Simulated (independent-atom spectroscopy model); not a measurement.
**Ion backscattering of CsCoCuS₂**

Material: CsCoCuS₂, density 4.83 g/cm³ (from a DFT-relaxed cell). Simulated ion backscattering from a thin film (Rutherford cross sections with L'Ecuyer screening, mean atomic weights, no energy loss or resonances); ideal resolution, and atoms about as light as the ion give no peak.

Conditions: 1 MeV ⁴He ions, scattering angle 170°.

```csv
energy (keV),assignment,relative intensity,kinematic factor,cross section (b/sr)
608,S,16.7,0.6076,1.30
763,Co,24.2,0.7634,3.77
779,Cu,28.0,0.7785,4.35
887,Cs,100.0,0.8873,15.6
```
